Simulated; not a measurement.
OsO2:
```cif
data_O4Os2
_chemical_formula_sum 'Os2 O4'
_space_group_name_H-M_alt 'P42/mnm'
_space_group_IT_number 136
_space_group_name_Hall '-P 4n 2n'
_cell_length_a 4.41879
_cell_length_b 4.41879
_cell_length_c 3.16367
_cell_angle_alpha 90.000
_cell_angle_beta 90.000
_cell_angle_gamma 90.000
loop_
_atom_site_label
_atom_site_type_symbol
_atom_site_symmetry_multiplicity
_atom_site_Wyckoff_symbol
_atom_site_fract_x
_atom_site_fract_y
_atom_site_fract_z
_atom_site_occupancy
Os1 Os 2 a 0.00000 0.00000 0.00000 1
O1 O 4 f 0.30907 0.30907 0.00000 1
```

Relaxed with LDA.

**Question.** Decompose the optical modes at the zone centre into irreducible representations, and say which are infrared and Raman allowed.

**Answer.** Point group 4/mmm: Γ_opt = A1g + A2g + A2u + B1g + 2B1u + B2g + Eg + 3Eu. Infrared: A2u, Eu. Raman: A1g, B1g, B2g, Eg.

**Question.** Assign frequencies (DFPT, LDA in a plane-wave PAW code).

**Answer.** B1u 155, B1g 211, Eu 230, A2g 404, Eu 445, Eg 553, A2u 593, B1u 603, Eu 679, A1g 717, B2g 752 cm⁻¹.

Subscripts of B labels follow the axes of the standard setting.

Space group P4_2/mnm (rutile). The first step of the workflow began from a Materials Project structure, measured or hypothetical; the Crystallography Open Database files this formula in space group No. 136, but the cells were not matched. Its standing as an ambient phase is unchecked. The LDA relaxation kept the symmetry of its start; of distortions, only those at the zone centre were tested. The run is not spin-polarised. As this level gives no gap, phonon frequencies hold no LO–TO term and depend on the k-mesh and smearing (Fermi–Dirac, 0.1 eV here). Spin–orbit coupling is left out wherever it is not named.

Potentials: the later of the program's two PAW sets.
